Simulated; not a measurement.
**How far is this Rb₂LuH₂ from the hull?**

These are results of an electronic-structure code, DFT PBE, scalar-relativistic, plane waves, PAW, not measurements. All cells share a 420 eV cutoff and Γ-centred k meshes spaced at most about 0.3 Å⁻¹ (about 0.25 or finer for metals, 2π included). No spin polarisation.

Energies over the elements count from the elements' standard structures at the same level (H₂ as a molecule), with no fitted energy shifts.

These are static total energies at zero pressure. With hydrogen, zero-point motion can shift formation energies by some tens of meV/atom.

The competitors are the elements and 3 reference phases of this chemical system (from databases or known types: LuH2, LuH3, RbH), relaxed at the same level; other known phases may be missing.

The candidate was reached from: EuMg2Sb2 type (P-3m1).

```cif
data_structure
_symmetry_space_group_name_H-M 'P-3m1'
_symmetry_Int_Tables_number 164
_cell_length_a 3.8419
_cell_length_b 3.8419
_cell_length_c 11.4652
_cell_angle_alpha 90.000
_cell_angle_beta 90.000
_cell_angle_gamma 120.000
_cell_volume 146.55
loop_
_atom_site_label
_atom_site_type_symbol
_atom_site_symmetry_multiplicity
_atom_site_Wyckoff_symbol
_atom_site_fract_x
_atom_site_fract_y
_atom_site_fract_z
_atom_site_occupancy
Rb1 Rb 2 d 0.33333 0.66667 0.69882 1
Lu1 Lu 1 a 0.00000 0.00000 0.00000 1
H1 H 2 d 0.66667 0.33333 0.93863 1
```

Q: Into what would it decompose?

A: Its formation energy is 0.066 eV/atom. The lowest competing mixture at this composition is this:

```csv
phase,space group,source,share of atoms,ΔE_f (eV/atom)
Rb,-,element,0.4000,-0.0019
LuH2,Fm-3m (No. 225),COD,0.6000,-0.658
```

The lowest database cell of Rb (-0.0019) lies slightly below the reference, hence the non-zero entry.

The mixture lies at -0.396 eV/atom, and the candidate lies 0.46 eV/atom above it. The candidate matches no cell in the subsets of the Crystallography Open Database and the Materials Project at hand. The margin is far too high for a likely synthesis.
